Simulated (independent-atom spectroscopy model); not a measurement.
**X-ray reflectivity of BN / Au / SrTiO₃ / Ga₂O₃ / Si**

Calculated: specular X-ray reflectivity by Parratt recursion with Névot-Croce roughness and Henke factors; no beam divergence or background; θ is the grazing angle of incidence, not 2θ. Photon energy 8047.8 eV; layers from the top.

```
 layer  density (g/cm³)  thickness (nm)  roughness of its top (nm)
    BN             1.88            48.3                       0.98
    Au            17.81            1.92                       0.31
SrTiO₃             4.42            1.65                       0.15
 Ga₂O₃             5.78            2.96                       0.55
    Si             2.33       substrate                       0.71
```

(θ (°), log₁₀ R): (0.070, 0.00), (0.090, 0.00), (0.110, 0.00), (0.130, 0.00), (0.150, 0.00), (0.170, 0.00), (0.190, -0.01), (0.210, -0.09), (0.230, -0.05), (0.250, -0.15), (0.270, -0.19), (0.290, -0.17), (0.310, -0.30), (0.330, -0.39), (0.350, -0.34), (0.370, -0.43), (0.390, -0.61), (0.410, -0.62), (0.430, -0.62), (0.450, -0.75), (0.470, -0.93), (0.490, -0.93), (0.510, -0.94), (0.530, -1.08), (0.550, -1.25), (0.570, -1.27), (0.590, -1.24), (0.610, -1.33), (0.630, -1.49), (0.650, -1.52), (0.670, -1.46), (0.690, -1.48), (0.710, -1.58), (0.730, -1.63), (0.750, -1.58), (0.770, -1.55), (0.790, -1.60), (0.810, -1.67), (0.830, -1.65), (0.850, -1.61)

The reflectivity stays below one half from 0.31° on. Away from its ends the grid shows 7 minima deeper than 0.02 in log₁₀ R, and log₁₀ R is -1.6 at 0.85°.
